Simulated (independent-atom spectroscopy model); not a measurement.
Line intensities are computed for a thin foil, without absorption or detector efficiency. Only a fixed set of main lines is modelled (Kα, Kβ; from Sc Lℓ, Lη, Lα, Lβ1-4,6,15, Lγ1-3; from Gd Mα and Mβ, which are rough), and Siegbahn partners within 80 eV are merged at their weighted mean. Lines under 0.5 % are left out. Conditions: 80 keV beam, spectrum up to 40 keV.

Question: Which composition gives this spectrum?

| energy (keV) | relative intensity |
| --- | --- |
| 0.446 | 4.2 |
| 0.454 | 1.4 |
| 0.511 | 16.7 |
| 0.518 | 5.8 |
| 0.590 | 1.5 |
| 0.957 | 5.2 |
| 0.984 | 2.1 |
| 1.098 | 100.0 |
| 1.125 | 45.5 |
| 1.193 | 5.6 |
| 4.950 | 38.5 |
| 5.427 | 5.1 |
| 9.243 | 73.5 |
| 10.263 | 10.3 |

In this model the signal per atom, relative to the largest, is 0.961 for the peak at 4.950, 1.00 for the peak at 1.098.

A. V₆Ga₇
B. V₆Ga₅
C. V₂Ga₅
D. V₃Ga

Answer: C. Assignments: 0.446 V Lℓ, 0.454 V Lη, 0.511 V Lα1,2, 0.518 V Lβ1, 0.590 V Lβ3,4, 0.957 Ga Lℓ, 0.984 Ga Lη, 1.098 Ga Lα1,2, 1.125 Ga Lβ1, 1.193 Ga Lβ3,4, 4.950 V Kα1,2, 5.427 V Kβ1,3, 9.243 Ga Kα1,2, 10.263 Ga Kβ1,3. Intensity over signal per atom gives V 38.5/0.961 ≈ 40, Ga 100.0/1.00 ≈ 100, in the ratio 2 : 5.
